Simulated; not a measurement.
The computed numbers are results of r²SCAN, scalar-relativistic (collinear spin) in a plane-wave PAW code at 500 eV, Γ-centred 10×10×10 mesh, 0.05 eV Gaussian smearing. The datasets are the program's generated set soft_2.

A compound XGe has these computed properties.

```json
{"Space group": "Pm-3m (No. 221)", "Conventional cell": "a = 3.533 Å, b = 3.533 Å, c = 3.533 Å, α = 90.00°, β = 90.00°, γ = 90.00°", "Volume": "22.06 Å³/atom", "Band gap": "zero (metallic)", "Density of states at the Fermi level": "about 0.8 states/(eV·atom)", "Magnetic state": "ferromagnetic", "Site spin moments": "X 0.65 μB", "Spin moment of the cell": "1.01 μB", "Bader charges": "X 1.24; Ge -1.24 e", "f electrons (orthogonalised atomic orbitals)": "X 1.65", "Formation energy from the elements (0 K, uncorrected)": "-0.33 eV/atom"}
```

Sites: X on 1a, Ge on 1b.

**Question.** Which element is X?
A. Ac
B. Pa
C. At
D. Ra

**Answer.** B. X is Pa, so the compound is PaGe.

The cell came from substitution into a structure type; whether the compound takes it is for experiment to say.

Spin–orbit coupling, which matters for such heavy elements, is left out. The run wasn't fully tested for a lower electronic state. Site moments are of spin, integrated over atomic spheres.

Cost: 5 of the runs behind this (inputs of 2 atoms) took 13 to 73 s of wall time each (median 19 s), on 2 threads of Arm Neoverse V2. Launch command: `dft run input.yaml --threads 2 --pin off --max-ram 3072MiB --backend cpu --events-out ev --progress --plain --runs-dir out`. The hosts were shared, and the program was a development build.
